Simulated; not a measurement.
Method: DFT PBE, scalar-relativistic, plane waves, PAW. Settings: cutoff 420 eV, Γ-centred meshes spaced at most about 0.3 Å⁻¹, and about 0.25 Å⁻¹ or finer for metals (2π included), Gaussian smearing. Spin is collinear.

All energies are static (0 K, no zero-point motion).

Two relaxed structures of CuF₃:

1. (parallel moments up to 0.7 μB) Space group Pm-3m (No. 221), cubic, a = 3.412 Å. Around Cu lie 12 F at 2.41 Å; around F lie 4 Cu at 2.41 Å and 8 F at 2.41 Å.

2. (parallel moments up to 0.7 μB) Space group P4/mmm (No. 123), tetragonal, a = 3.601 Å, c = 3.057 Å. Around Cu lie 8 F at 2.36 Å and 4 F at 2.55 Å; around F on a site of symmetry mmm lie 4 Cu at 2.36 Å, 4 F at 2.36 Å and 4 F at 2.55 Å; F on a site of symmetry 4/mmm has 8 F at 2.36 Å and 4 Cu at 2.55 Å.

Question: Which is lower in energy, and by how much?

Answer: Cell 2 is lower, by 14 meV/atom. Cell 1 has space group Pm-3m (No. 221), 9.9 Å³/atom and no gap on its mesh; cell 2 has space group P4/mmm (No. 123), 9.9 Å³/atom and no gap. Both come from invented guesses.

For metals, differences of a few meV/atom aren't resolved. In such compounds of Cu a zero gap at this level may well be an artefact, since no Hubbard U is applied. The magnetic state reached may not be the lowest. Cells relaxed within their symmetry can be saddle points. Some types were kept out of the candidates beforehand, so the set may lack a known form.
